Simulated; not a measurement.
# CsCl-type MgPa

Level of theory: DFT, LDA, scalar-relativistic, collinear spin; plane waves to 420 eV with PAW datasets, Γ-centred 8×8×8 mesh, 0.05 eV Gaussian smearing. The datasets are the program's generated set soft_2.

```
CELL_PARAMETERS angstrom
3.58984 0.00000 0.00000
0.00000 3.58984 0.00000
0.00000 0.00000 3.58984
ATOMIC_POSITIONS crystal
Pa 0.00000 0.00000 0.00000
Mg 0.50000 0.50000 0.50000
```

The start was a prototype's sites filled with these elements, not a measured cell.

Magnetic state: non-magnetic, site spin moments none.

The cell has space group Pm-3m (read at 0.01 Å). In it the stress is -0.05, -0.05, -0.05, 0.00, 0.00, 0.00 GPa and the largest force component 0.000 eV/Å. Each change below starts from this cell, without further relaxation. Stress is in GPa, positive in compression, in the order xx, yy, zz, yz, xz, xy; energies are counted from the cell above and are free energies with the smearing's entropy, which match forces and stress in a metal.

Question: What happens when atom 1 (Pa) is moved by 0.12 Å along z?

Answer: The energy changes by 40.7 meV per cell, and the force on it along the shift is -0.678 eV/Å (−F/u = 5.65 eV/Å²). Stress: 0.36, 0.36, -0.10, 0.00, 0.00, 0.00.
```tsv
atom	Fx (eV/Å)	Fy	Fz
Pa1	0.000	0.000	-0.678
Mg2	0.000	0.000	0.678
```
In a harmonic crystal the energy would rise by −½F·u = ½ × 5.65 × 0.12² eV = 40.7 meV, which matches.

Question: What stress follows from an engineering strain of 1 % in xz, atoms carried along?

Answer: -0.04, -0.04, -0.04, 0.00, -0.68, 0.00 GPa; the energy changes by 1.0 meV per cell.
The change of the stress over the strain gives a clamped-atom stiffness of about 68 GPa for this component.

No spin–orbit coupling, a notable omission for heavy elements. The starting moments died out; a magnetic state reached from other starts isn't excluded.

Time and hardware: 3 timed runs behind this (inputs of 2 atoms) needed 1.2 to 2.3 s of wall time each, on 4 threads (processor not recorded). The program was a development build.
